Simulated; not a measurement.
Formation energies at 0 K from PBE in a plane-wave PAW code, against the elements in the same set-up, with no fitted corrections:

```json
[
 {"phase": "Si2Ni, fluorite or antifluorite type", "ΔH_f (eV/atom)": "-0.353"},
 {"phase": "SiNi3, Cu3Au type", "ΔH_f (eV/atom)": "-0.457"},
 {"phase": "SiNi, Pmmn (Si on 2a, Ni on 2a)", "ΔH_f (eV/atom)": "-0.455"},
 {"phase": "SiNi2, P6_3/mmc (Si on 2d, Ni on 2c, Ni on 2a)", "ΔH_f (eV/atom)": "-0.498"}
]
```

**Question.** Is SiNi2, P6_3/mmc (Si on 2d, Ni on 2c, Ni on 2a) stable against these phases and the elements?

**Answer.** The lowest competing mixture is 0.67 SiNi3 + 0.33 SiNi (fractions of atoms) at -0.456 eV/atom, so it lies 42 meV/atom below it and is stable within this set. The full set behind this holds at least three quarters of the ordered compounds of these elements in the selection from the Crystallography Open Database that was checked; others could change the result.

Not the usual ambient phase: SiNi, Pmmn (Si on 2a, Ni on 2a). SiNi2 in P6_3/mmc is the high-temperature form; the ambient form, orthorhombic of the Co2Si type, is not among these phases, so the result does not show that the hexagonal form is the ground state. Began spin-polarised and lost the moments: Si2Ni, fluorite or antifluorite type; SiNi3, Cu3Au type. All cells were relaxed under the symmetry of their starts (and spin orders); stability against distortions was not tested throughout. Rows with no word on spin ran without spin polarisation.

Potentials: the later of the program's two PAW sets.

Formation energies count from the lowest solids of the elements computed at the same level, not from gases.
